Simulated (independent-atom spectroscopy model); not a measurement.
## Angle-resolved photoemission from 0.74 nm InP on Si

Simulated: angle-resolved photoelectron peak ratio of a uniform film on a substrate, with effective attenuation lengths from TPP-2M inelastic mean free paths (nominal band gaps) corrected for elastic scattering by the single-scattering albedo, Dirac-Hartree-Slater cross sections, magic-angle geometry in the dipole approximation. Angles are from the surface normal. Film InP (4.54 g/cm³) on Si (2.33 g/cm³), photon energy 1486.7 eV, peaks In 3d5/2 (film) and Si 2s (substrate).

Attenuation lengths: 2.03 nm for the film peak in the film, 2.51 nm for the substrate peak in the film and 2.75 nm in the substrate.

The ratio is R = R∞·[1 − exp(−d/(L_f cos θ))]/exp(−d/(L_s cos θ)), with L_f and L_s the first two lengths and R∞ = 3.801 the ratio of the bulk signals, which holds the third.

| emission angle (°) | film/substrate ratio |
| --- | --- |
| 0 | 1.56 |
| 10 | 1.58 |
| 20 | 1.67 |
| 30 | 1.83 |
| 40 | 2.11 |
| 45 | 2.32 |
| 50 | 2.60 |
| 55 | 2.99 |
